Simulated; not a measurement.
The relaxed structure here is a generated cell of GaAs: the first start was made by placing the elements on the sites of a structure type, and the end was not matched to a known phase here, so it may be hypothetical. Known forms of GaAs include space group No. 216.

The end point of a relaxation of GaAs. The numbers are results of PBE (plane waves to 420 eV, PAW, scalar-relativistic), not measurements.

```
CELL_PARAMETERS angstrom
      4.06629     0.00000     0.00000
      0.00000     6.70269     0.00000
      0.00000     0.00000     7.55223
ATOMIC_POSITIONS crystal
  Ga 0.50000 0.00000 0.00000
  Ga 0.50000 0.00000 0.50000
  Ga 0.00000 0.50000 0.25000
  Ga 0.00000 0.50000 0.75000
  As 0.93322 0.74950 0.00000
  As 0.06678 0.74950 0.50000
  As 0.06678 0.25050 0.00000
  As 0.93322 0.25050 0.50000
```

Question: Determine the symmetry and give the standard cell with its independent sites.

Answer: Space group Pccm (No. 49); a = 4.066 Å, b = 6.703 Å, c = 7.552 Å, α = β = γ = 90.00°

```csv
atom,site,symmetry,x,y,z
Ga,2d,..2/m,0.5000,0.0000,0.0000
Ga,2g,222,0.0000,0.5000,0.2500
As,4q,..m,0.0668,0.2505,0.0000
```

Question: Give the shortest distances between elements (the closest pairs, up to four, under 3.6 Å).

Answer: As–Ga 2.43 Å; As–As 3.39 Å.

| Property | Result |
|---|---|
| Volume per atom | 25.73 Å³ |
| Density | 4.67 g/cm³ |
| Band gap | no gap (metallic) |
| Density of states at the Fermi level | about 0.29 states/eV/atom (0.05 eV Fermi–Dirac broadening, 12×7×6 k-mesh) |

No spin polarisation in the result.

The run could not lose the symmetry of its start: the end is stationary, and may be a saddle point rather than a minimum.

It was reached from a disturbed copy of a P4₂/mmc (No. 131) cell, against which it lies -0.01 eV/atom.
